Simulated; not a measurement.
C:
```xyz
12
Lattice="6.8493 0.0000 0.0000 -3.4247 5.9317 0.0000 0.0000 0.0000 26.0000" Properties=species:S:1:pos:R:3 pbc="T T F"
C      1.4164     0.0000    13.0000
C      0.7082     1.2266    13.0000
C     -0.7082     1.2266    13.0000
C      5.4329     0.0000    13.0000
C      2.7165     4.7050    13.0000
C     -2.7165     4.7050    13.0000
C      2.8185     0.0000    13.0000
C      1.4093     2.4409    13.0000
C     -1.4093     2.4409    13.0000
C      4.0308     0.0000    13.0000
C      2.0154     3.4908    13.0000
C     -2.0154     3.4908    13.0000
```
Free-standing layer in the xy plane with vacuum along z and no interaction between images.

In-plane strain on the r²SCAN+D4-relaxed layer, atoms relaxed; the unnamed program at the r²SCAN+D4 level (PAW). Band edges on the k-mesh, from the upper vacuum level. Strained cells keep their symmetry and size, so buckling under compression is not allowed; words on stability below refer to the unstrained layer.

```tsv
strain x / y (%)	ΔE (meV/atom)	tension xx (N/m)	tension yy (N/m)	VBM (eV)	CBM (eV)
-4 / -4	112.0	-14.54	-14.54	-5.04	-4.61
-2 / -2	26.5	-6.58	-6.58	-5.20	-4.70
-1 / 0	2.3	-2.15	-0.90	-5.30	-4.77
0 / 0	0.0	0.00	0.00	-5.35	-4.78
1 / 0	2.2	2.06	0.84	-5.36	-4.81
2 / 2	23.9	5.39	5.39	-5.50	-4.85
4 / 4	90.6	9.77	9.77	-5.64	-4.91
```

Space group P6/mmm (γ-graphyne-type). The layer was typed in or built on a layer type; whether it exists free-standing was not checked. It is flat by the symmetry kept. The cell was relaxed with r²SCAN+D4 under the symmetry of its start; whether a distortion lowers the energy is not shown.

Potentials: the later of the program's two PAW sets.

Edges and masses are those of Kohn–Sham bands, whose gap is no quasiparticle gap.
